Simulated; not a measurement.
Input:

LaOF:
```yaml
crystal:
  lattice:
    - [4.07100, 0.00000, 0.00000]
    - [0.00000, 4.07100, 0.00000]
    - [0.00000, 0.00000, 5.82703]
  atoms:
    - { symbol: La, position: [0.50000, 0.00000, 0.71391] }
    - { symbol: La, position: [0.00000, 0.50000, 0.28609] }
    - { symbol: O, position: [0.00000, 0.00000, 0.50000] }
    - { symbol: O, position: [0.50000, 0.50000, 0.50000] }
    - { symbol: F, position: [0.50000, 0.50000, 0.00000] }
    - { symbol: F, position: [0.00000, 0.00000, 0.00000] }
```

This is the HSE06-relaxed structure.

Q: All from HSE06 (plane waves, PAW), unless another level is named. Give the Bader charges.

A: La +2.25, O -1.39, F -0.86 e.

Space group P4/nmm. The first step of the workflow began from a Materials Project structure, measured or hypothetical; the Crystallography Open Database copy checked does not list it. COD files the formula under space group No. 166, so this cell is another polymorph or a model. Whether it is the stable phase at ambient conditions was not checked. The cell was relaxed with HSE06 under the symmetry of its start; whether a distortion lowers the energy is not shown. Spin–orbit coupling is left out wherever it is not named.

Potentials: the later of the program's two PAW sets.
